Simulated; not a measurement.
Mg2Si (antifluorite type, space group Fm-3m)

```
Mg2Si
1.0
    0.00000     3.18242     3.18242
    3.18242     0.00000     3.18242
    3.18242     3.18242     0.00000
Si Mg
1 2
Direct
  0.00000   0.00000   0.00000
  0.25000   0.25000   0.25000
  0.75000   0.75000   0.75000
```

The atoms are displaced by Q × the pattern below (from a DFPT mode at Γ, largest move 1; Q in Å), at fixed cell. It is one choice among 3 degenerate patterns.

```csv
atom,x,y,z
Mg2,0.000,0.000,-1.000
Mg3,0.000,0.000,1.000
```

Atoms not listed stay in place.

All values below come from PBE (plane waves to 420 eV, PAW, scalar-relativistic). k mesh 9×9×9 (Γ-centred), Fermi-Dirac smearing 0.05 eV. The energy includes the smearing's −TS. As the smearing reaches across the gap at some points, energies and forces of such displacements shift with the k mesh and the smearing. Mg2Si was relaxed with its symmetry unable to fall. ΔE is measured from the undisplaced structure. The last digit holds for this mesh only.

```tsv
Q (Å)	ΔE (meV/cell)
-0.180	196.3
-0.150	134.4
-0.120	withheld
-0.090	47.5
-0.060	21.0
-0.030	5.2
0.000	0.0
0.030	5.2
0.060	21.0
0.090	47.5
0.120	withheld
0.150	134.4
0.180	196.3
```

Problem. Fit an even polynomial form (powers 2, 4) to the given rows and predict ΔE at Q = -0.120.

Solution. Least squares on the 11 given rows: ΔE = (5791)·Q² + (8235)·Q⁴, in meV/cell with Q in Å; root-mean-square residual 0.04 meV/cell. At -0.120 the fit gives 85.1 meV/cell; the calculation gives 85.1 meV/cell, the same to the digits shown. The quadratic term alone would give 83.4 meV/cell.

(For displaced atoms, the force is minus the slope of the energy, and its curvature is a force constant, which sets phonon frequencies.)
